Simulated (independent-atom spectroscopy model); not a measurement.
Angle-resolved photoemission from 11 nm BN on Si

Simulated: angle-resolved photoelectron peak ratio of a uniform film on a substrate, with effective attenuation lengths from TPP-2M inelastic mean free paths (nominal band gaps) corrected for elastic scattering by the single-scattering albedo, Dirac-Hartree-Slater cross sections, magic-angle geometry in the dipole approximation. Angles are from the surface normal. Film BN (2.04 g/cm³) on Si (2.33 g/cm³), photon energy 1253.6 eV, peaks N 1s (film) and Si 2s (substrate).

Attenuation lengths: 2.34 nm for the film peak in the film, 2.90 nm for the substrate peak in the film and 2.33 nm in the substrate.

The ratio is R = R∞·[1 − exp(−d/(L_f cos θ))]/exp(−d/(L_s cos θ)), with L_f and L_s the first two lengths and R∞ = 2.056 the ratio of the bulk signals, which holds the third.

```
emission angle (°)  film/substrate ratio
                 0                  90.2
                10                  95.7
                20                   115
                30                   163
                40                   289
```
